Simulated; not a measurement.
## HfGa₂ and its competing phases

Method: DFT PBE, scalar-relativistic, plane waves, PAW. All cells share a 420 eV cutoff and Γ-centred k meshes spaced about 0.3 Å⁻¹ or finer (0.25 for metals, 2π included). No spin polarisation.

The zero of energy is the elements' standard structures at the same level; no fitted shifts are applied.

All energies are static (0 K, no zero-point motion). Spin–orbit coupling, which can matter for Hf, is left out.

The competitors are the elements and 7 reference phases of this chemical system (from databases or known types: Hf11Ga10, Hf2Ga, Hf2Ga3, Hf5Ga3, HfGa, HfGa2, HfGa3), relaxed at the same level; other known phases may be missing.

The candidate was reached from: ScNi2 type (Fd-3m).

```cif
data_structure
_symmetry_space_group_name_H-M 'Fd-3m:1'
_symmetry_Int_Tables_number 227
_cell_length_a 7.4321
_cell_length_b 7.4321
_cell_length_c 7.4321
_cell_angle_alpha 90.000
_cell_angle_beta 90.000
_cell_angle_gamma 90.000
_cell_volume 410.52
loop_
_atom_site_label
_atom_site_type_symbol
_atom_site_symmetry_multiplicity
_atom_site_Wyckoff_symbol
_atom_site_fract_x
_atom_site_fract_y
_atom_site_fract_z
_atom_site_occupancy
Hf1 Hf 8 b 0.00000 0.00000 0.50000 1
Ga1 Ga 16 c 0.12500 0.12500 0.12500 1
```

Question: Where does it stand against these competitors?

Answer: Not the lowest form: another structure of the same formula lies lower. Its formation energy is -0.338 eV/atom. The lowest competing phase at this composition is this:

```csv
phase,space group,source,share of atoms,ΔE_f (eV/atom)
HfGa2,I4_1/amd (No. 141),Materials Project,1.0000,-0.450
```

The candidate lies 112 meV/atom above this phase. The candidate matches no cell in the subsets of the Crystallography Open Database and the Materials Project at hand. It is metastable at best. Phonons aren't part of this comparison. It has the cubic Laves (C15) type.
